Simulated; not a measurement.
What a trial cell of Ga2Cu relaxes into

The calculation used DFT PBE, scalar-relativistic, plane waves, PAW. Cutoff 420 eV, Gaussian smearing, Γ-centred meshes. Cell and atoms relax first on a coarse mesh and then on a finer one. In between, the cell is made exact in the group found at 0.06 Å. In metals the finer mesh still leaves noise of several meV/atom or more. The steps can't lower the symmetry of their start. No spin polarisation.

The cell of Ga2Cu is invented: random cell by space group and Wyckoff sites (Cmmm, No. 65). Lengths were set from tabulated atomic sizes, so they are only a guess.

```
CELL_PARAMETERS angstrom
1.80150 -3.31156 0.00000
1.80150 3.31156 0.00000
0.00000 0.00000 5.07161
ATOMIC_POSITIONS crystal
Ga 0.65738 0.34262 0.00000
Ga 0.34262 0.65738 0.00000
Cu 0.00000 0.00000 0.00000
```

The zero of energy is the elements' standard structures at the same level; no fitted shifts are applied.

Question: What does it relax into?

Answer: The symmetry goes from Cmmm (No. 65) to P6/mmm (No. 191). The volume per atom shrinks by 15.6 %, from 20.2 to 17.0 Å³. The shortest distance goes from 2.08 Å (Ga–Cu) to 2.63 Å (Ga–Cu and Ga–Ga). The energy falls by about 1.5 eV/atom (the start's value is from the coarse mesh). The end is written in a standard setting, so origin, axes and order of atoms can differ from the start's. Conventional cell: a = 4.549 Å, c = 2.848 Å. Ga is surrounded by 3 Cu at 2.63 Å, 3 Ga at 2.63 Å and 2 Ga at 2.85 Å; around Cu lie 6 Ga at 2.63 Å and 2 Cu at 2.85 Å.

```
CELL_PARAMETERS angstrom
4.54950 0.00000 0.00000
-2.27475 3.93998 0.00000
0.00000 0.00000 2.84837
ATOMIC_POSITIONS crystal
Ga 0.33333 0.66667 0.00000
Ga 0.66667 0.33333 0.00000
Cu 0.00000 0.00000 0.00000
```

Question: Give its energy and gap.

Answer:

- Formation energy: +0.13 eV/atom
- Gap on the 12×12×16 mesh of the 3-atom cell: 0 eV (a metal)

It can't be a ground state, since the elements alone are lower.

The last run used Gaussian smearing of 0.10 eV. A structure relaxed within its symmetry needn't be a true minimum. Another cell of Ga2Cu relaxed alike, in Fm-3m, lies 221 meV/atom lower, so this cell isn't the stable form at this level.

Wall time of the runs with 3 atoms in the input, where recorded: PBE single point, 1.8 s; PBE cell relaxation (4 runs), 9.6 to 52 s each. They ran on one thread of AMD EPYC 9R45 (Zen 5). Launch command: `dft run input.yaml --threads 1 --pin off --max-ram 2560MiB --backend cpu --events-out ev --progress --plain --runs-dir out`. Each time covers all that its run computed. The hosts were shared, and the program was a development build.
